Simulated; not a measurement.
Input file for the unnamed code:

Unnamed-code input:
```yaml
crystal:
  lattice:
    - [2.837117835, 1.6389647036, 0.0]
    - [-2.837117835, 1.6389647036, 0.0]
    - [-1.8875824725, 0.0, 5.3637614627]
  atoms:
    - { symbol: Ce, position: [0.2509434417, 0.7490565583, 0.250021954] }
    - { symbol: Ce, position: [0.7490565583, 0.2509434417, 0.749978046] }
kpoints:
  mp_grid: { grid: [15, 15, 8] }
hamiltonian:
  xc: r2scan
  dispersion: d4
  pseudopotentials: { kind: paw }
scf:
  occupations: { method: gaussian, width: 0.1 }
relax:
  f_tol: 0.01
  max_steps: 60
  cell: { stress_tol: 0.008 }
output: { eigenvalues: true }
```

Output (shortened):

```
Relaxation: its limit of steps is 60 (relax.max_steps)
Pseudopotentials: kind: paw
Pseudopotential: Ce, paw, valence charge 12
Functional definition: r2SCAN
this run first makes a single point of its starting geometry, whose open f shells choose their order, for its own SCFs to start from. `scf.lower_state_search …
Crystal: 2 atoms, lattice volume = 49.882 Å³
Basis set: ecut = 500 eV, 1237 PW (Γ), exchange–correlation on 96×96×180 points (64 copies of the dense FFT grid, shifted against one another)
Bands: 31, of which v1, the nominal top of the filled ones, is band 12 counted from 1 (11 counted from 0)
Symmetry: 4 space group operations
Space group: C2/m (ITA 12), of the structure as read, at distance tolerance 3.7e-5 Å
k-points: 488 of 1800
PAW frozen core: Ce, regenerated for the run's functional
Initial density: superposition of atomic densities (chi_scale 0.1, normalization cell)
Initial wavefunctions: pseudopotential atomic-orbital guess
Eigensolver: davidson
Functional: x = r2scan, c = r2scan; τ floored in thin density (d = 2e-4 eV/Å³)
all-band conjugate gradients solve this SCF's bands
Mixer restart at iter 5: flushing history
iteration 5: the lowest order of the open f orbitals that was found in this iteration's bands is taken; no other order was found there
Mixer restart at iter 9: flushing history
SCF 1 converged in 14 iterations: F = -13179.636967 eV  dr2 = 1.97e-10
this run first made a single point of its starting geometry. It occupied open shells automatically (`scf.initial_density.shell_occupations`) …
Crystal: 2 atoms, lattice volume = 49.882 Å³
Initial density: read from a saved state, or passed on in memory by an earlier SCF of this step, an earlier step, the calling program or the single point that …
Stability of the state it starts from, as read at its close in the unpolarized treatment …
SCF 2 converged in 2 iterations: F = -13179.636967 eV  dr2 = 3.60e-10
relax step   1: F+E_penalty+E_count = -13179.63696734 eV  Δ(F+E_penalty+E_count) = +0.000e0 eV  max|allowed force component| = 5.979e-3 eV/Å  Δτ_max = 0.0000 Å  P = +0.012 GPa  Ω = 49.882 Å³  (2 SCF iters, dr2 threshold 1.00e-7 eV, accepted)
density extrapolation: transplant  |δρ|_rms = 3.456e-2 e/Å³  SAD shift = 5.312e-3 e/Å³
Crystal: 2 atoms, lattice volume = 49.895 Å³
Initial density: handed on by an earlier stage of this run
Initial wavefunctions: those handed on with the density
SCF 3 converged in 6 iterations: F = -13179.637054 eV  dr2 = 3.55e-8
relax step   2: F+E_penalty+E_count = -13179.63705437 eV  Δ(F+E_penalty+E_count) = -8.704e-5 eV  max|allowed force component| = 2.419e-3 eV/Å  Δτ_max = 0.0031 Å  P = +0.004 GPa  Ω = 49.895 Å³  energy of the carried Pulay correction = -3.393e-6 eV  (6 SCF …
density extrapolation: transplant  |δρ|_rms = 3.454e-2 e/Å³  SAD shift = 1.249e-3 e/Å³
Crystal: 2 atoms, lattice volume = 49.898 Å³
SCF 4 converged in 5 iterations: F = -13179.637068 eV  dr2 = 1.45e-8
relax step   3: F+E_penalty+E_count = -13179.63706842 eV  Δ(F+E_penalty+E_count) = -1.404e-5 eV  max|allowed force component| = 1.527e-3 eV/Å  Δτ_max = 0.0007 Å  P = +0.001 GPa  Ω = 49.898 Å³  energy of the carried Pulay correction = -4.009e-6 eV  (5 SCF …
density extrapolation: transplant  |δρ|_rms = 3.454e-2 e/Å³  SAD shift = 2.049e-3 e/Å³
Crystal: 2 atoms, lattice volume = 49.899 Å³
the search or the solves at the SCF's close seem to have found levels that the self-consistency loop had missed (the run counts 1) …
SCF 5 converged in 7 iterations: F = -13179.637071 eV  dr2 = 1.24e-10
relax step   4: F+E_penalty+E_count = -13179.63707084 eV  Δ(F+E_penalty+E_count) = -2.428e-6 eV  max|allowed force component| = 2.420e-4 eV/Å  Δτ_max = 0.0013 Å  P =  0.000 GPa  Ω = 49.899 Å³  energy of the carried Pulay correction = -4.250e-6 eV  (7 SCF …
Crystal: 2 atoms, lattice volume = 49.899 Å³
Initial wavefunctions: pseudopotential atomic-orbital guess (no wavefunctions were taken with the density)
SCF 6 converged in 7 iterations: F = -13179.637076 eV  dr2 = 9.08e-15
relax step   5: F+E_penalty+E_count = -13179.63707562 eV  Δ(F+E_penalty+E_count) = -4.773e-6 eV  max|allowed force component| = 2.545e-4 eV/Å  Δτ_max = 0.0000 Å  P =  0.000 GPa  Ω = 49.899 Å³  stress off target by 1.52e-3 GPa  SCF on the basis re-selected at …
SCF converged after 7 iterations
Stability not checked: this state was not tested for a lower state beside it, because too few of the mixer's solves of this state at the end of the SCF gave a …
Free energy (F): -13179.637076 eV
Harris-Foulkes:  -13179.637076 eV  (|F-HF|=3.64e-12)
Internal energy: -13179.621750 eV  (E = F + TS)
E sigma→0 (E₀):  -13179.629413 eV
Entropy (-TS):   -0.015325 eV (-7.663 meV/atom)
Fermi energy:    17.684198 eV
--- Per-component energies (eV) ---
  E_band       = 54.428760
  E_kinetic    = 754.966385
  E_local      = -548.801273  (includes V_loc(G=0)·N_el)
  E_nonlocal   = -92.658699
  E_hartree    = 190.167968
  E_xc         = -442.792867
  E_vxc        = -562.957878  (∫ρ·V_xc dr)
  E_paw        = -10990.847777  (= ΣΔE_a)
  E_vpaw       = 93.094985  (= ΣTr[D̂ρ^β])
  E_aug_tail   = 0.000000  (compensation charges beyond the density's cutoff)
  E_vtau       = 30.449304  (kinetic-family band-sum trace: ∫τ·v_τ [+ j·A + Jᵃ·Aᵃ] dr)
  E_ewald      = -2049.590770
  E_disp       = -0.229470  (pairwise vdW)
  E_core_change = 0.164753  (= ΣΔE_core)
  E_smearing   = -0.015325  (= −TS)
  E_closure    = 0.000000  (closes the sum)
  Σ components = -13179.637076   (vs F -13179.637076, Δ=0.00e0)
--- Forces (eV/Å), atoms counted from 1 ---
  atom   1  Ce    -0.00025448     0.00000000     0.00000136
  atom   2  Ce     0.00025448     0.00000000    -0.00000136
  max |Σ_I F_I| component: 0.00e0 eV/Å
--- Stress (GPa, compression-positive) ---
        0.000285       0.000000       0.000642
        0.000000       0.000209       0.000000
        0.000642       0.000000      -0.001294
  P = ⅓ Tr σ = -0.0003 GPa (-0.003 kbar)
  The stress holds the Pulay correction. Without it, at fixed plane waves, as pw.x and ABINIT print it: P = -0.0414 GPa
  The stress includes an estimate of the error left by incomplete SCF convergence (largest component  0.0000 GPa …
--- Band table (eV; the first three rows and the last of 488) ---
  k-point 0: bands = ["-18.5681", "-17.8671", "-2.4155", "0.5836", "0.5882", "1.0083", "1.0101", "1.0109", "14.9247", "15.3444", "17.2701", "17.4508", "18.0886", "18.0898", "18.0931", "18.3135", "18.3141", "18.4509", "18.7888", "18.7898", "19.0070", …
  k-point 1: bands = ["-18.5437", "-17.8964", "-2.3035", "0.5990", "0.6034", "0.8499", "0.9919", "0.9936", "15.1249", "15.3871", "17.2075", "17.4773", "18.0707", "18.0965", "18.0978", "18.3135", "18.3140", "18.4338", "18.6581", "18.6606", "18.9317", …
  k-point 2: bands = ["-18.4734", "-17.9786", "-1.9796", "0.4148", "0.6431", "0.6468", "0.9441", "0.9450", "15.5115", "15.6200", "17.0962", "17.5513", "18.0130", "18.1169", "18.1181", "18.3056", "18.3057", "18.3686", "18.5249", "18.5268", "18.7360", …
  k-point 487: bands = ["-17.8781", "-17.6349", "-2.2956", "-2.0764", "-0.3790", "-0.1676", "0.5148", "0.5478", "14.4884", "15.2605", "15.5424", "17.3538", "18.2840", "18.3229", "18.3938", "18.4344", "18.4383", "18.4896", "18.5126", "18.6158", "18.6696", …
  band table: 31 of 31 bands, residual norms ≤ 1.0e-3 eV
--- Relaxed structure (4 steps of the walk, 4 accepted, 1 SCFs on fresh bases) ---
  F+E_penalty+E_count = -13179.63707562 eV   max|allowed force component| = 2.545e-4 eV/Å   (the final SCF, on the basis selected at the relaxed cell)
to start a new deck from the relaxed geometry:
  cell:  # Å, volume = 49.8988 Å³
    - [2.839930122551519, 1.6402614425561153, 0.0009988061754755565]
    - [-2.839930122551519, 1.6402614425561153, -0.0009988061754755573]
    - [-1.887565224931978, -1.873871109783688e-18, 5.355322297468239]
  atoms:
    - { symbol: Ce, position: [0.25004152809143465, 0.7499584719085652, 0.24999991083141015] }
    - { symbol: Ce, position: [0.749958471908565, 0.25004152809143476, 0.7500000891685897] }
```

Cost: around 6 core-minutes (rough) on shared cores.

Space group Fm-3m (fcc (Cu type)). The cell was relaxed with r²SCAN+D4 under the symmetry of its start. No spin polarisation was allowed. The 4f shell is in the valence. No Hubbard U is applied. The pairwise dispersion correction was not fitted to metals. Point labels and valley counts follow the cell and symmetry of the run, lower than the named group. Spin–orbit coupling is left out wherever it is not named.

Potentials: the later of the program's two PAW sets.

The unnamed code is a plane-wave DFT program.
